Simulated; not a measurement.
InP with Se replacing P: do the settings matter for the field gradients?

This input was run with an electronic-structure code:

```yaml
crystal:
  lattice:
    - [0.0, 8.7915, 8.7915]
    - [8.7915, 0.0, 8.7915]
    - [8.7915, 8.7915, 0.0]
  atoms:
    - { symbol: In, position: [0.0, 0.0, 0.0] }
    - { symbol: In, position: [0.0, 0.0, 0.3333333333] }
    - { symbol: In, position: [0.0, 0.0, 0.6666666667] }
    - { symbol: In, position: [0.0, 0.3333333333, 0.0] }
    - { symbol: In, position: [0.0, 0.3333333333, 0.3333333333] }
    - { symbol: In, position: [0.0, 0.3333333333, 0.6666666667] }
    - { symbol: In, position: [0.0, 0.6666666667, 0.0] }
    - { symbol: In, position: [0.0, 0.6666666667, 0.3333333333] }
    - { symbol: In, position: [0.0, 0.6666666667, 0.6666666667] }
    - { symbol: In, position: [0.3333333333, 0.0, 0.0] }
    - { symbol: In, position: [0.3333333333, 0.0, 0.3333333333] }
    - { symbol: In, position: [0.3333333333, 0.0, 0.6666666667] }
    - { symbol: In, position: [0.3333333333, 0.3333333333, 0.0] }
    - { symbol: In, position: [0.3333333333, 0.3333333333, 0.3333333333] }
    - { symbol: In, position: [0.3333333333, 0.3333333333, 0.6666666667] }
    - { symbol: In, position: [0.3333333333, 0.6666666667, 0.0] }
    - { symbol: In, position: [0.3333333333, 0.6666666667, 0.3333333333] }
    - { symbol: In, position: [0.3333333333, 0.6666666667, 0.6666666667] }
    - { symbol: In, position: [0.6666666667, 0.0, 0.0] }
    - { symbol: In, position: [0.6666666667, 0.0, 0.3333333333] }
    - { symbol: In, position: [0.6666666667, 0.0, 0.6666666667] }
    - { symbol: In, position: [0.6666666667, 0.3333333333, 0.0] }
    - { symbol: In, position: [0.6666666667, 0.3333333333, 0.3333333333] }
    - { symbol: In, position: [0.6666666667, 0.3333333333, 0.6666666667] }
    - { symbol: In, position: [0.6666666667, 0.6666666667, 0.0] }
    - { symbol: In, position: [0.6666666667, 0.6666666667, 0.3333333333] }
    - { symbol: In, position: [0.6666666667, 0.6666666667, 0.6666666667] }
    - { symbol: Se, position: [0.0833333333, 0.0833333333, 0.0833333333] }
    - { symbol: P, position: [0.0833333333, 0.0833333333, 0.4166666667] }
    - { symbol: P, position: [0.0833333333, 0.0833333333, 0.75] }
    - { symbol: P, position: [0.0833333333, 0.4166666667, 0.0833333333] }
    - { symbol: P, position: [0.0833333333, 0.4166666667, 0.4166666667] }
    - { symbol: P, position: [0.0833333333, 0.4166666667, 0.75] }
    - { symbol: P, position: [0.0833333333, 0.75, 0.0833333333] }
    - { symbol: P, position: [0.0833333333, 0.75, 0.4166666667] }
    - { symbol: P, position: [0.0833333333, 0.75, 0.75] }
    - { symbol: P, position: [0.4166666667, 0.0833333333, 0.0833333333] }
    - { symbol: P, position: [0.4166666667, 0.0833333333, 0.4166666667] }
    - { symbol: P, position: [0.4166666667, 0.0833333333, 0.75] }
    - { symbol: P, position: [0.4166666667, 0.4166666667, 0.0833333333] }
    - { symbol: P, position: [0.4166666667, 0.4166666667, 0.4166666667] }
    - { symbol: P, position: [0.4166666667, 0.4166666667, 0.75] }
    - { symbol: P, position: [0.4166666667, 0.75, 0.0833333333] }
    - { symbol: P, position: [0.4166666667, 0.75, 0.4166666667] }
    - { symbol: P, position: [0.4166666667, 0.75, 0.75] }
    - { symbol: P, position: [0.75, 0.0833333333, 0.0833333333] }
    - { symbol: P, position: [0.75, 0.0833333333, 0.4166666667] }
    - { symbol: P, position: [0.75, 0.0833333333, 0.75] }
    - { symbol: P, position: [0.75, 0.4166666667, 0.0833333333] }
    - { symbol: P, position: [0.75, 0.4166666667, 0.4166666667] }
    - { symbol: P, position: [0.75, 0.4166666667, 0.75] }
    - { symbol: P, position: [0.75, 0.75, 0.0833333333] }
    - { symbol: P, position: [0.75, 0.75, 0.4166666667] }
    - { symbol: P, position: [0.75, 0.75, 0.75] }
total_charge: 1
kpoints:
  mp_grid: { grid: [1, 1, 1] }
scf:
  occupations: { method: fermi_dirac, width: 0.01 }
  lower_state_search: light
hamiltonian:
  xc: pbe
  pseudopotentials: { kind: paw }
output:
  forces: true
  stress: true
  populations: true
  efg: { quadrupole_moments_barn: { In: 0.772 }, contact_densities: true }
basis:
  ecutwfc: "300 eV"
```

```sh
dft run input.yaml --threads 4 --pin off --max-ram 8192MiB --backend cpu --events-out ev --progress --plain --runs-dir out
```

It converged. Of its output the block on the nuclei alone is shown, without the SCF iterations, energies, forces and stress (one atom of each set):

```
--- PAW observables at the nuclei: V_zz in 10²¹ V/m², potentials from the cell's mean, atoms counted from 1 ---
  atom   1  In V_zz =   +12.279210   η = 0.0000   by run symmetry: allowed   C_q = +229.2145 MHz
            electrostatic potential = -7935.918464 V   contact ρ = 1132994.141779 e/Å³
  atom   3  In V_zz =    -1.217274   η = 0.3867   by run symmetry: allowed   C_q = -22.7227 MHz
            electrostatic potential = -7936.353933 V   contact ρ = 1132989.796905 e/Å³
  atom   5  In V_zz =    +0.793123   η = 0.8894   by run symmetry: allowed   C_q = +14.8051 MHz
            electrostatic potential = -7936.411658 V   contact ρ = 1132990.197104 e/Å³
  atom  14  In V_zz =    -0.000000   η = 0.0000   by run symmetry: forbidden   C_q = -0.0000 MHz
            electrostatic potential = -7936.477552 V   contact ρ = 1132990.157558 e/Å³
  atom  18  In V_zz =    +0.179702   η = 0.0000   by run symmetry: allowed   C_q = +3.3545 MHz
            electrostatic potential = -7936.488312 V   contact ρ = 1132990.034780 e/Å³
  atom  28  Se V_zz =    -0.000000   η = 0.0000   by run symmetry: forbidden
            electrostatic potential = -4708.910733 V   contact ρ = 262868.064561 e/Å³
  atom  29  P  V_zz =    +1.565807   η = 0.1026   by run symmetry: allowed
            electrostatic potential = -1495.554983 V   contact ρ = 16017.269145 e/Å³
  atom  32  P  V_zz =    -0.264829   η = 0.0000   by run symmetry: allowed
            electrostatic potential = -1495.704688 V   contact ρ = 16017.129284 e/Å³
  atom  36  P  V_zz =    -0.363486   η = 0.0000   by run symmetry: allowed
            electrostatic potential = -1495.701359 V   contact ρ = 16017.178058 e/Å³
  atom  42  P  V_zz =    -0.165138   η = 0.4688   by run symmetry: allowed
            electrostatic potential = -1495.743826 V   contact ρ = 16017.180145 e/Å³
```

**Question.** Can these gradients be trusted, and how do they compare with a run on standard settings?

**Answer.** Not as converged values. Against the standard input the change is `scf.lower_state_search`: not typed → light; `kpoints.mp_grid.grid`: [2, 2, 2] → [1, 1, 1]; `basis.ecutwfc`: not typed → 300 eV. A site carries the number of its first atom; V_zz in 10²¹ V/m².

```
site  atom  V_zz standard  η standard  V_zz here  η here
 In1     1          10.73        0.00      12.28    0.00
 In3     3          -1.20        0.44      -1.22    0.39
 In5     5           0.66        0.99       0.79    0.89
In18    18           0.13        0.00       0.18    0.00
  Se    28           0.00           –       0.00       –
 P29    29           1.35        0.17       1.57    0.10
 P32    32          -0.28        0.00      -0.26    0.00
 P36    36          -0.33        0.00      -0.36    0.00
 P42    42          -0.13        0.42      -0.17    0.47
```

The largest change of V_zz is on In1, from 10.73 to 12.28. In per cent, |V_zz| changes by +2 to +21 on In, +16 on P (all sites that start above 0.5). Other sites without a gradient aren't listed. SCF iterations: 8 and 8. New warnings: cutoff below recommended. In the changed run the cutoff of 300 eV lies below the one recommended for these PAW files and the k-mesh is coarser than the standard one, so its values aren't converged ones.

On the reference run: The defect repeats with the cell of 54 atoms, so it feels its images: sites between two images don't show the values beside a lone defect, and zeros or small values of η there can come from the images' arrangement. A uniform background compensates the cell's charge. Without spin–orbit coupling (the program notes it for In) the gradients can shift by some per cent, and by up to a factor of two, as the program warns. With a gap of 0.5 eV on this mesh, small gradients can still move by 0.1 × 10²¹ V/m² or more as the k-mesh gets denser. The neighbours have not yet relaxed around the defect (largest force 1.7 eV/Å), so a real crystal will differ.

Of two timed runs behind this (inputs of 54 atoms), the shorter took 6.8 s of wall time and the longer 28 s, on 4 threads of AMD EPYC 9R14 (Zen 4). The hosts were shared, so the times are rough. The program was a development build.
